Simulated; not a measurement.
Starting cell, BaTiO3 (tetragonal-perovskite type, space group P4mm):

```yaml
crystal:
  lattice:
    - [3.98546, 0.00000, 0.00000]
    - [0.00000, 3.98546, 0.00000]
    - [0.00000, 0.00000, 4.20133]
  atoms:
    - { symbol: Ti, position: [0.50000, 0.50000, 0.45767] }
    - { symbol: Ba, position: [0.00000, 0.00000, 0.94044] }
    - { symbol: O, position: [0.50000, 0.50000, 0.88899] }
    - { symbol: O, position: [0.50000, 0.00000, 0.40945] }
    - { symbol: O, position: [0.00000, 0.50000, 0.40945] }
```

The atoms are displaced by Q × the pattern below (from a DFPT mode at Γ, largest move 1; Q in Å), at fixed cell. It is one choice among 2 degenerate patterns.

```tsv
atom	x	y	z
Ti1	0.000	0.662	0.000
Ba2	0.000	0.009	0.000
O3	0.000	-0.367	0.000
O4	0.000	-1.000	0.000
O5	0.000	-0.691	0.000
```

All values below come from PBE (plane waves to 420 eV, PAW, scalar-relativistic). k mesh 8×8×8 (Γ-centred), fixed occupations. BaTiO3 is run without spin polarisation. BaTiO3 was relaxed with its symmetry unable to fall. The zero of ΔE is the undisplaced structure.

```tsv
Q (Å)	ΔE (meV/cell)
-0.1100	16.1
-0.0917	withheld
-0.0733	-0.9
-0.0550	-2.2
-0.0367	-1.5
-0.0183	-0.5
0.0000	0.0
0.0183	-0.5
0.0367	-1.5
0.0550	-2.2
0.0733	-0.9
0.0917	withheld
0.1100	16.1
```

### Question
Fit an even polynomial form (powers 2, 4) to the given rows and predict ΔE at Q = 0.0917.

### Answer
Least squares on the 11 given rows: ΔE = (-1387)·Q² + (224700)·Q⁴, in meV/cell with Q in Å; root-mean-square residual 0.05 meV/cell. At 0.0917 the fit gives 4.2 meV/cell; the calculation gives 4.3 meV/cell, so the interpolation is off by -0.1 (-2.3 %). The quadratic term alone would give -11.7 meV/cell: it is negative, as the undisplaced cell is unstable along this move.

(A displaced cell: forces are minus the slopes of the energy, force constants its curvatures, and phonons follow from these.)
